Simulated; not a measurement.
BP$_{2}$:
```yaml
crystal:
  lattice:
    - [4.56703, 0.00000, 0.00000]
    - [0.00000, 4.56703, 0.00000]
    - [0.00000, 0.00000, 30.00000]
  atoms:
    - { symbol: B, position: [0.00000, 0.00000, 0.50000] }
    - { symbol: B, position: [0.50000, 0.50000, 0.50000] }
    - { symbol: P, position: [0.16707, 0.66707, 0.53309] }
    - { symbol: P, position: [0.83293, 0.33293, 0.53309] }
    - { symbol: P, position: [0.66707, 0.83293, 0.46691] }
    - { symbol: P, position: [0.33293, 0.16707, 0.46691] }
```
Free-standing layer in the xy plane with vacuum along z and no interaction between images.

Relaxed with PBE.

**Question.** Decompose the optical modes at Γ and say which are infrared and Raman allowed.

**Answer.** Point group -42m: 2A1 + A2 + 2B1 + 2B2 + 4E. Infrared: B2, E. Raman: A1, B1, B2, E.

**Question.** Assign frequencies (DFPT, plane-wave PAW PBE).

**Answer.** E 143, E 242, A1 268, B1 269, B2 376, A2 422, A1 477, B2 601, B1 620, E 652, E 663 cm⁻¹.

Space group P-42_1m (buckled pentagonal (penta-graphene)-type). The layer was typed in or built on a layer type; whether it exists free-standing was not checked. The PBE relaxation kept the symmetry of its start; whether a distortion lowers the energy is not shown. As this level gives no gap, phonon frequencies hold no LO–TO term and depend on the k-mesh and smearing (Fermi–Dirac, 0.1 eV here).

Potentials: the later of the program's two PAW sets.
